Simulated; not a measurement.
Cu (fcc (Cu type), Fm-3m) at seven volumes, the unnamed program at the LDA level (PAW), scaled uniformly. One row is withheld.

| V (Å³/atom) | P (GPa) |
|---|---|
| 9.905 | 22.46 |
| 10.232 | ? |
| 10.558 | 6.19 |
| 10.885 | 0.00 |
| 11.211 | -5.17 |
| 11.538 | -9.48 |
| 11.864 | -13.07 |

Task: Fit the shown pressures and predict the withheld one.

Result: P = (3/2)B₀(x^(7/2) − x^(5/2))[1 + (3/4)(B′ − 4)(x − 1)] with x = (V₀/V)^(2/3). Least squares on the six rows gives V₀ = 10.885 Å³/atom, B₀ = 188 GPa, B′ = 4.99. At V = 10.232, x = 1.0421 and P = 13.58 GPa. The run itself gave 13.59 GPa.

The LDA relaxation kept the symmetry of its start. No spin polarisation was allowed.

Potentials: the earlier of the program's two PAW sets. The files were generated under PBE; for other functionals the program regenerates the frozen cores, and for LDA and PBEsol the local potential too.
